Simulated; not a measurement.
## Settings compared: RuCl

Launch command:

```bash
dft run input.yaml --threads 1 --pin off --max-ram 2560MiB --backend cpu --events-out ev --progress --plain --runs-dir out
```

Input:

```yaml
crystal:
  lattice:
    - [3.91445843, 0.0, 0.0]
    - [-1.95722921, 3.39002086, 0.0]
    - [0.0, 0.0, 6.4393303]
  atoms:
    - { symbol: Ru, position: [0.33333, 0.66667, 0.0], spin: 1.9 }
    - { symbol: Ru, position: [0.66666, 0.33333, 0.5], spin: -1.9 }
    - { symbol: Cl, position: [0.33333, 0.66667, 0.385] }
    - { symbol: Cl, position: [0.66666, 0.33333, 0.885] }
kpoints:
  mp_grid: { grid: [5, 5, 3], shift: [0, 0, 0] }
magnetization:
  spin_polarized: true
scf:
  occupations: { method: cold, width: 0.0589 }
hamiltonian:
  pseudopotentials: { kind: paw }
  xc: pbe
  hubbard:
    projectors: all-electron-ortho-atomic
    sites:
      - { species: Ru, l: d, u_eff: 2.26 }
      - { species: Cl, l: p, u_eff: 0.0 }
    v: [{ species: [Ru, Cl], l: [d, p], v: 1.03, r_cut: 2.854 }]
basis:
  ecutwfc: 420
output:
  forces: true
  stress: true
  eigenvalues: true
  write_density: true
  write_potential: true
  elf: true
  volumetric_format: npy
```

Origin of the cell: a known structure type with other elements, at an estimated volume, so it need not be a known compound.

Output of this run (shortened):

```
Warning: the atoms were moved onto the symmetric positions of the space group found under crystal.symmetry.tolerance 1.0e-5 (fractional; no operation is sought that the atoms, as they stand i […]
Ru: projections on atomic orbitals take those of the free atom [Ar 3d10] 4s2 4p6 4d7 5s1, of charge +0.00 (hamiltonian.pseudopotentials.projection_atoms); the dataset's partial waves leave at […]
Cl: projections on atomic orbitals take those of the free atom [Ne] 3s2 3p5, of charge +0.00 (hamiltonian.pseudopotentials.projection_atoms); the dataset's partial waves leave at most 2.1e-7 […]
Pseudopotentials: kind: paw
Pseudopotential: Ru, paw, valence charge 16, recommended cutoff 420 eV (normal), Ru.paw
Pseudopotential: Cl, paw, valence charge 7, recommended cutoff 420 eV (normal), Cl.paw
Functional definition: PBE
  exchange = pbe_x(kappa = kappa, mu = beta*pi^2/3)
  correlation = pbe_c(beta = beta)
Crystal: 4 atoms, lattice volume = 85.451 Å³
Basis set: ecut = 420 eV, 1689 PW (Γ), exchange–correlation on 54×54×90 points (8 copies of the dense FFT grid, shifted against one another)
Bands: 30, of which v1, the nominal top of the filled ones, is band 23 counted from 1 (22 counted from 0)
[… 10 lines left out …]
Starting moments: Σ|m| = 3.8 μB on 2 of 4 sites
Starting magnetic order: altermagnet, g-wave, bulk spin-momentum locking; spin-degenerate planes through Γ normal to [0 0 1], [1 -1 0], [1 2 0], [2 1 0] of the run's lattice
Functional: x = pbe(κ = 0.804, μ = 0.219515), c = pbe(β = 0.066725)
SCF iter   1: F=—  HF=-13909.782391 eV  Δρ=4.33e-2  dr2=6.52e0  dr2_m=3.93e-1  M=0.000 μB ∫|m|=3.513 μB
SCF iter   2: F=—  HF=-13909.478248 eV  S|Δr|=    0.00e0  Δρ=2.77e-2  dr2=1.68e0  dr2_m=2.40e-1  M=0.000 μB ∫|m|=3.699 μB  defer=48
SCF iter   3: F=—  HF=-13909.586780 eV  S|Δr|=    0.00e0  Δρ=1.73e-2  dr2=1.18e-1  dr2_m=1.57e-1  M=0.000 μB ∫|m|=3.975 μB  defer=48
SCF iter   4: F=—  HF=-13910.005382 eV  S|Δr|=    0.00e0  Δρ=7.78e-3  dr2=3.00e-2  dr2_m=3.34e-2  M=0.000 μB ∫|m|=4.341 μB  defer=50
SCF iter   5: F=—  HF=-13910.214696 eV  S|Δr|=    0.00e0  Δρ=5.14e-3  dr2=3.15e-2  dr2_m=8.87e-3  M=-0.000 μB ∫|m|=4.532 μB  defer=50
[… 11 lines left out …]
SCF iter  17: F=—  HF=-13910.694972 eV  S|Δr|=   2.44e-4  Δρ=4.14e-6  dr2=9.01e-8  dr2_m=1.73e-9  M=0.000 μB ∫|m|=5.293 μB
SCF iter  18: F=-13910.694947 eV  HF=-13910.694947 eV  S|Δr|=   5.10e-5  Δρ=1.35e-6  dr2=7.83e-9  dr2_m=1.51e-10  M=-0.000 μB ∫|m|=5.293 μB
SCF iter  19: F=—  HF=-13910.723518 eV  Δρ=3.09e-5  dr2=1.26e-6  dr2_m=2.46e-7  M=0.000 μB ∫|m|=5.291 μB
SCF iter  20: F=—  HF=-13910.723519 eV  S|Δr|=   1.93e-7  Δρ=1.39e-5  dr2=5.71e-7  dr2_m=1.93e-8  M=-0.000 μB ∫|m|=5.291 μB
SCF iter  21: F=-13910.723519 eV  HF=-13910.723519 eV  S|Δr|=   5.70e-8  Δρ=3.10e-6  dr2=2.79e-8  dr2_m=2.83e-9  M=0.000 μB ∫|m|=5.291 μB
SCF 1 converged in 21 iterations: F = -13910.723519 eV  dr2 = 2.79e-8
this state was not tested for a lower state beside it, because cold or Methfessel-Paxton smearing, or corrected tetrahedra, fill the levels in a way that the test cannot read (fill_not_monotonic; see scf.lower_state_search)
SCF converged after 21 iterations
Magnetization: 0.0000 μB (23.0000 up, 23.0000 down)
Absolute magnetization: 5.2925 μB (∫|ρ↑−ρ↓|, with the PAW one-centre terms)
Spin contamination: 2.7840 ħ² per cell (⟨S²⟩ above its minimum at these occupations)
Per-site moments (μB) at R_I (Å): [(1.943871, 0.981025), (-1.943871, 0.981025), (-0.106820, 0.981025), (0.106820, 0.981025)]
Free energy (F): -13910.723519 eV
F+E_penalty+E_count: -13910.723520 eV  (lagrangian_ev)
Harris-Foulkes:  -13910.723519 eV  (|F-HF|=4.13e-9)
Internal energy: -13910.723519 eV  (E = F + TS)
E sigma→0 (E₀):  -13910.723519 eV
Fermi energy:    10.203387 eV
Smearing:        width narrowed from 0.0589 eV (input) to 0.0266 eV after iteration 18, whose occupations did not sum to the number of electrons (Fermi level in a gap)
--- Per-component energies (eV) ---
  E_band       = -497.379296
  E_kinetic    = 1363.459092
  E_local      = -4773.489620  (includes V_loc(G=0)·N_el)
  E_nonlocal   = 761.009466
  E_hartree    = 1666.429051
  E_xc         = -592.114810
  E_vxc        = -717.967755  (∫ρ·V_xc dr)
  E_hubbard    = 0.865340  (on-site DFT+U / exact-exchange correction)
  E_vhub       = -14.751999  (the Hubbard potential's part of the band-sum identity)
  E_paw        = -8248.393906  (= ΣΔE_a)
  E_vpaw       = -448.491222  (= ΣTr[D̂ρ^β])
[… 7 lines left out …]
  atom   1  Ru     0.000000    -0.000000     1.029926
  atom   2  Ru    -0.000000    -0.000000     1.029927
  atom   3  Cl     0.000000     0.000000    -1.029970
  atom   4  Cl     0.000000     0.000000    -1.029969
  max |Σ_I F_I| component: 8.72e-5 eV/Å
--- Stress (GPa, compression-positive) ---
       11.185376      -0.000000       0.000000
       -0.000000      11.185376      -0.000000
        0.000000      -0.000000       4.674379
  P = ⅓ Tr σ = 9.0150 GPa (90.150 kbar)
Occupation matrices written to <dir>
```

The same input was run again with these changes:

1. `hamiltonian.hubbard` { projectors: all-electron-ortho-atomic, sites: [{ species: Ru, l: d, u_eff: 2.26 }, { species: Cl, l: p, u_eff: 0.0 }], v: [{ species: [Ru, Cl], l: [d, p], v: 1.03, r_cut: 2.854 }] } → { sites: [{ species: Ru, l: d, u_eff: 6.0 }], double_counting: fll }
2. `scf.eigensolver.kind` default → davidson; `basis.precision` default → f64
3. `basis.ecutrho_ratio` default → 9
4. `scf.occupations` { method: cold, width: 0.0589 } → { method: fixed }; `scf.max_iter` default → 80

```csv
run,end,SCF iterations,P (GPa),max force component (eV/Å),gap on mesh (eV),moment (μB),ΔE(σ→0) (meV/atom)
base,converged,21,9.02,1.030,0.19,0.00,0
1,converged,23,18.70,0.821,1.17,0.00,–
2,converged,21,9.02,1.030,0.19,0.00,0.00
3,converged,21,9.02,1.030,0.19,0.00,0.00
4,converged,15,9.01,1.030,0.19,0.00,0.00
```

Energies are compared only where functional, datasets, charge and starting cell are the same.

Caveats of the base run: one start, so the magnetic state may not be the lowest.

The base run took 20 s of wall time on 1 CPU thread(s) of a shared host, from the program's own first density.
